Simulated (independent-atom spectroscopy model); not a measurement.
## Angle-resolved photoemission from 1.4 nm TiO₂ on Si

Model calculation of the angle-resolved photoelectron peak ratio of a uniform film on a substrate, with effective attenuation lengths from TPP-2M inelastic mean free paths (nominal band gaps) corrected for elastic scattering by the single-scattering albedo, Dirac-Hartree-Slater cross sections, magic-angle geometry in the dipole approximation. Angles are from the surface normal. Film TiO₂ (4.15 g/cm³) on Si (2.33 g/cm³), photon energy 1486.7 eV, peaks O 1s (film) and Si 2s (substrate).

Attenuation lengths: 1.75 nm for the film peak in the film, 2.34 nm for the substrate peak in the film and 2.75 nm in the substrate.

The ratio is R = R∞·[1 − exp(−d/(L_f cos θ))]/exp(−d/(L_s cos θ)), with L_f and L_s the first two lengths and R∞ = 2.427 the ratio of the bulk signals, which holds the third.

```csv
emission angle (°),film/substrate ratio
0,2.44
10,2.48
20,2.63
30,2.93
40,3.44
45,3.84
50,4.39
55,5.19
```
